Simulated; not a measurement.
# Calculated with an electronic-structure code: BaZnSb, settings compared

The command:

```bash
dft run input.yaml --threads 1 --pin off --max-ram 2560MiB --backend cpu --events-out ev --progress --plain --runs-dir out
```

The input file (plane waves):

```yaml
crystal:
  lattice:
    - [4.524194, 0.0, 0.0]
    - [-2.262097, 3.918071, 0.0]
    - [0.0, 0.0, 10.463444]
  atoms:
    - { symbol: Ba, position: [0.0, 0.0, 0.0] }
    - { symbol: Ba, position: [0.0, 0.0, 0.5] }
    - { symbol: Zn, position: [0.3333, 0.6667, 0.75] }
    - { symbol: Zn, position: [0.6666, 0.3333, 0.25] }
    - { symbol: Sb, position: [0.3333, 0.6667, 0.25] }
    - { symbol: Sb, position: [0.6666, 0.3333, 0.75] }
  symmetry: { tolerance: 0.0003 }
kpoints:
  mp_grid: { grid: [5, 5, 2], shift: [0, 0, 0] }
magnetization:
  spin_polarized: false
scf:
  occupations: { method: fermi_dirac }
hamiltonian:
  pseudopotentials: { kind: paw }
  xc: r2scan
basis:
  ecutwfc: 500
output:
  forces: true
  stress: true
  eigenvalues: true
relax:
  max_steps: 40
  cell: {}
```

Origin of the cell: a known structure type with other elements, at an estimated volume, so it need not be a known compound.

The smearing width isn't typed, so it takes its default of 0.1 eV.

Output of this run (shortened):

```
Warning: the atoms were moved onto the symmetric positions of the space group found under crystal.symmetry.tolerance 3.0e-4 (fractional; no operation is sought that the atoms, as they stand i […]
Pseudopotentials: kind: paw
Pseudopotential: Ba, paw, valence charge 10, recommended cutoff 500 eV (meta_gga), Ba.paw
Pseudopotential: Zn, paw, valence charge 12, recommended cutoff 500 eV (meta_gga), Zn.paw
Pseudopotential: Sb, paw, valence charge 15, recommended cutoff 500 eV (meta_gga), Sb.paw
Functional definition: r2SCAN
  exchange = r2scan_x(k0 = k0, k1 = k1, a1 = a1)
  correlation = r2scan_c
Crystal: 6 atoms, lattice volume = 185.476 Å³
Basis set: ecut = 500 eV, 4701 PW (Γ), exchange–correlation on 144×144×320 points (64 copies of the dense FFT grid, shifted against one another)
Bands: 45, of which v1, the nominal top of the filled ones, is band 37 counted from 1 (36 counted from 0)
[… 12 lines left out …]
Initial density: superposition of atomic densities (neutral atoms: chi_scale 0, normalization atom), corrected by the library's trained network
Functional: x = r2scan, c = r2scan; τ floored in thin density (d = 2e-4 eV/Å³)
SCF iter   1: F=—  HF=-31583.114399 eV  Δρ=9.88e-3  dr2=1.22e-1  dr2_τ=9.32e-3  defer=1
SCF iter   2: F=—  HF=-31583.220774 eV  Δρ=2.59e-3  dr2=1.70e-2  dr2_τ=6.77e-4  defer=3
SCF iter   3: F=—  HF=-31583.215817 eV  Δρ=2.41e-3  dr2=1.40e-2  dr2_τ=2.00e-4  defer=3
SCF iter   4: F=—  HF=-31583.214253 eV  Δρ=9.91e-4  dr2=3.26e-3  dr2_τ=3.66e-5  defer=3
SCF iter   5: F=—  HF=-31583.213958 eV  Δρ=2.47e-4  dr2=2.61e-4  dr2_τ=2.33e-6  defer=3
SCF iter   6: F=—  HF=-31583.213959 eV  Δρ=7.39e-5  dr2=1.70e-5  dr2_τ=8.94e-8  defer=3
SCF iter   7: F=—  HF=-31583.213933 eV  Δρ=2.49e-5  dr2=2.41e-6  dr2_τ=2.78e-8  defer=3
SCF iter   8: F=—  HF=-31583.213934 eV  Δρ=1.05e-5  dr2=4.06e-7  dr2_τ=1.48e-9  defer=3
SCF iter   9: F=-31583.213934 eV  HF=-31583.213934 eV  Δρ=2.73e-6  dr2=3.32e-8  dr2_τ=5.45e-10
relax step   1: F+E_penalty+E_count = -31583.213934 eV  Δ(F+E_penalty+E_count) = +0.000e0 eV  max|allowed force component| = 1.326e-16 eV/Å  Δτ_max = 0.0000 Å  P = +0.261 GPa  Ω = 185.476 Å³ […]
relax step   2: F+E_penalty+E_count = -31583.272036 eV  Δ(F+E_penalty+E_count) = -5.810e-2 eV  max|allowed force component| = 6.939e-17 eV/Å  Δτ_max = 0.0000 Å  P = +0.099 GPa  Ω = 185.250 Å³ […]
relax step   3: F+E_penalty+E_count = -31583.274482 eV  Δ(F+E_penalty+E_count) = -2.446e-3 eV  max|allowed force component| = 7.401e-17 eV/Å  Δτ_max = 0.0000 Å  P = -0.023 GPa  Ω = 185.410 Å³ […]
relax step   4: F+E_penalty+E_count = -31583.274638 eV  Δ(F+E_penalty+E_count) = -1.565e-4 eV  max|allowed force component| = 9.252e-17 eV/Å  Δτ_max = 0.0000 Å  P = -0.023 GPa  Ω = 185.410 Å³  stress off target by 3.81e-2 GPa […]
SCF 4 converged in 7 iterations: F = -31583.274638 eV  dr2 = 4.00e-11
basis re-selected at this cell: Δ(F+E_penalty+E_count) = -1.565e-4 eV, ΔP = -0.000 GPa vs the last step (what re-selecting the basis moved, of the pressure what is left beyond the Pulay corre […]
SCF converged after 7 iterations
Free energy (F): -31583.274638 eV
Harris-Foulkes:  -31583.274638 eV  (|F-HF|=2.91e-11)
Internal energy: -31583.178503 eV  (E = F + TS)
E sigma→0 (E₀):  -31583.226571 eV
Entropy (-TS):   -0.096135 eV (-16.023 meV/atom)
Fermi energy:    9.355692 eV
--- Per-component energies (eV) ---
  E_band       = -436.148380
  E_kinetic    = 1012.574411
  E_local      = -8288.964470  (includes V_loc(G=0)·N_el)
  E_nonlocal   = 2067.793404
  E_hartree    = 3623.487124
  E_xc         = -818.071007
  E_vxc        = -609.731774  (∫ρ·V_xc dr)
  E_paw        = -23403.340731  (= ΣΔE_a)
  E_vpaw       = -1899.199605  (= ΣTr[D̂ρ^β])
  E_aug_tail   = -0.000096  (compensation charges beyond the density's cutoff)
  E_vtau       = 34.405845  (kinetic-family band-sum trace: ∫τ·v_τ [+ j·A + Jᵃ·Aᵃ] dr)
  E_ewald      = -5777.444807
  E_core_change = 0.787668  (= ΣΔE_core)
  E_smearing   = -0.096135  (= −TS)
  Σ components = -31583.274638   (vs F -31583.274638, Δ=0.00e0)
--- Forces (eV/Å), atoms counted from 1 ---
  atom   1  Ba    -0.000000     0.000000    -0.000000
  atom   2  Ba    -0.000000     0.000000     0.000000
  atom   3  Zn     0.000000    -0.000000    -0.000000
  atom   4  Zn     0.000000     0.000000     0.000000
  atom   5  Sb     0.000000    -0.000000    -0.000000
  atom   6  Sb     0.000000     0.000000     0.000000
  max |Σ_I F_I| component: 1.85e-17 eV/Å
--- Stress (GPa, compression-positive) ---
       -0.038097       0.000000       0.000000
       -0.000000      -0.038097      -0.000000
        0.000000      -0.000000       0.007783
  P = ⅓ Tr σ = -0.0228 GPa (-0.228 kbar)
--- Relaxed structure (3 steps of the walk, 3 accepted, 1 SCFs on fresh bases) ---
  F+E_penalty+E_count = -31583.274638 eV   max|allowed force component| = 9.252e-17 eV/Å   (the final SCF, on the basis selected at the relaxed cell)
  cell:  # Å, volume = 185.4097 Å³
    - [4.609015, 0.0, 0.0]
    - [-2.304508, 3.991525, -1.309e-18]
    - [0.0, -3.497e-18, 10.078259]
  atoms:
    - { symbol: Ba, position: [-1.849e-17, 0.0, 0.0] }
    - { symbol: Ba, position: [-1.849e-17, 0.0, 0.500000] }
    - { symbol: Zn, position: [0.333333, 0.666667, 0.75] }
    - { symbol: Zn, position: [0.666667, 0.333333, 0.250000] }
    - { symbol: Sb, position: [0.333333, 0.666667, 0.250000] }
    - { symbol: Sb, position: [0.666667, 0.333333, 0.75] }
```

The same input was run again with these changes:

1. `scf.occupations.method` fermi_dirac → methfessel_paxton; `scf.occupations.width` default → 0.001
2. `scf.occupations.width` default → 0.025
3. `hamiltonian.xc` r2scan → lda; `scf.occupations.method` fermi_dirac → cold; `scf.occupations.width` default → 0.001; `kpoints.mp_grid.grid` [5, 5, 2] → [4, 4, 2]
4. `total_charge` default → 4; `scf.max_iter` default → 50

```json
{"run": "base", "end": "converged", "SCF iterations": "29", "volume (Å³/atom)": "30.90", "max force component (eV/Å)": "0.000", "moment (μB)": "–", "ΔE(σ→0) (meV/atom)": "0"}
{"run": "1", "end": "converged", "SCF iterations": "33", "volume (Å³/atom)": "30.88", "max force component (eV/Å)": "0.000", "moment (μB)": "–", "ΔE(σ→0) (meV/atom)": "-0.54"}
{"run": "2", "end": "converged", "SCF iterations": "26", "volume (Å³/atom)": "30.89", "max force component (eV/Å)": "0.000", "moment (μB)": "–", "ΔE(σ→0) (meV/atom)": "-0.81"}
{"run": "3", "end": "converged", "SCF iterations": "43", "volume (Å³/atom)": "28.67", "max force component (eV/Å)": "0.000", "moment (μB)": "–", "ΔE(σ→0) (meV/atom)": "–"}
{"run": "4", "end": "converged", "SCF iterations": "82", "volume (Å³/atom)": "44.18", "max force component (eV/Å)": "0.000", "moment (μB)": "–", "ΔE(σ→0) (meV/atom)": "–"}
```

Energies are compared only where functional, datasets, charge and starting cell are the same.

Not properties of the system: run 3 (too coarse or loose: `kpoints.mp_grid.grid` = [4, 4, 2]), run 4 (a charge that the system can't hold).

Caveats of the base run: no spin-orbit coupling, though heavy elements are present; the k mesh is coarse if the cell is a metal; the relaxation held the start's symmetry, so the end may be a saddle point.

Run 4: charged cell with a uniform background, whose pressure depends on convention; no dispersion correction, so spacings can come out too large where layers or molecules are weakly bound.

Time of the base run: 45 s on 1 thread of Intel(R) Xeon(R) Platinum 8488C (Sapphire Rapids), on a shared host, peak memory 1 GiB, from the program's own first density.
